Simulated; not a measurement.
Relaxed-ion elastic tensor of TeO2 in space group P2_12_12_1 (No. 19; Te on 4a, O on 4a, O on 4a) in GPa (Voigt order), plane-wave PAW PBEsol; density 5.83 g/cm³, 15.15 Å³ per atom.

```
50.3   8.0   1.5   0.0   0.0   0.0
 8.0  49.9  25.5   0.0   0.0   0.0
 1.5  25.5  51.9   0.0   0.0   0.0
 0.0   0.0   0.0  47.9   0.0   0.0
 0.0   0.0   0.0   0.0  38.8   0.0
 0.0   0.0   0.0   0.0   0.0  28.6
```

Problem. Is the crystal mechanically stable?

Solution. Yes: the smallest eigenvalue of C is 24.5 GPa.

Problem. Work out the Voigt, Reuss and Hill averages.

Solution. K_V = 24.7, K_R = 23.9, K_H = 24.3; G_V = 30.9, G_R = 24.8, G_H = 27.9 GPa.

Problem. Give Young's modulus, Poisson's ratio, Pugh's ratio and the universal anisotropy index.

Solution. E = 9KG/(3K + G) = 60.5 GPa; ν = 0.09; K/G = 0.87 (brittle by the Pugh limit of 1.75); A_U = 5G_V/G_R + K_V/K_R − 6 = 1.24.

Problem. Estimate the sound speeds and the Debye temperature.

Solution. v_l = √((K + 4G/3)/ρ) = 3250 m/s, v_t = √(G/ρ) = 2190 m/s, mean 2390 m/s; Θ = (h/k)(3n/4πV)^(1/3) v_m = 287 K.

Problem. How much does each axis shrink under pressure?

Solution. Linear compressibilities β_i = Σ_j S_ij (j = 1 to 3): x 18, y 10, z 14 per TPa.

The workflow started from a Materials Project entry (that database holds measured and hypothetical structures alike); the Crystallography Open Database files this formula in space group No. 19, but the cells were not matched. Whether it is the stable phase at ambient conditions was not checked. The PBEsol relaxation kept the symmetry of its start; its stability against distortions is not shown here. Spin–orbit coupling is left out wherever it is not named.

Potentials: the earlier of the program's two PAW sets. The files were generated under PBE; for other functionals the program regenerates the frozen cores, and for LDA and PBEsol the local potential too.
